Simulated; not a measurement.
MoSe2 (2H-MoS2 type, space group P6_3/mmc)

```xyz
6
Lattice="3.2770 0.0000 0.0000 -1.6385 2.8380 0.0000 0.0000 0.0000 12.7310" Properties=species:S:1:pos:R:3 pbc="T T T"
Mo     0.0000     1.8920     3.1828
Mo     1.6385     0.9460     9.5483
Se     0.0000     1.8920     7.8744
Se     1.6385     0.9460     1.5088
Se     1.6385     0.9460     4.8567
Se     0.0000     1.8920    11.2222
```

In each cell atom 1 (Mo, nearest neighbour Se at 2.526 Å; its periodic images, 3.3 Å or more away, move with it) moves by s·(0.577, 0.577, 0.577) (along Cartesian [111]), the rest being held.

Calculation: PBE-D3(BJ) (plane waves to 420 eV, PAW, scalar-relativistic). k mesh 9×9×2 (Γ-centred), Fermi-Dirac smearing 0.05 eV. E stands for the smeared free energy. Left out: 3 of 11 points, with atoms too close for the PAW data. As the smearing reaches across the gap at some points, energies and forces of such displacements shift with the k mesh and the smearing. MoSe2 is run without spin polarisation. MoSe2 was relaxed with its symmetry unable to fall. The PAW data are the program's earlier set. The zero of ΔE is the undisplaced structure. The last digit holds for this mesh only.

```tsv
s (Å)	ΔE (meV/cell)
-0.456	2349.8
-0.304	994.1
-0.152	241.4
0.000	0.0
0.152	236.4
0.304	941.9
0.456	withheld
0.608	3604.7
```

### Question
Fit a polynomial form (powers 2, 3, 4) to the given rows and predict ΔE at s = 0.456.

### Answer
Least squares on the 7 given rows: ΔE = (10450)·s² + (-1516)·s³ + (606.6)·s⁴, in meV/cell with s in Å; root-mean-square residual 9.57 meV/cell. At 0.456 the fit gives 2055.4 meV/cell; the calculation gives 2093.2 meV/cell, so the interpolation is off by -37.8 (-1.8 %). The quadratic term alone would give 2172.9 meV/cell.

(For displaced atoms, the force is minus the slope of the energy, and its curvature is a force constant, which sets phonon frequencies.)
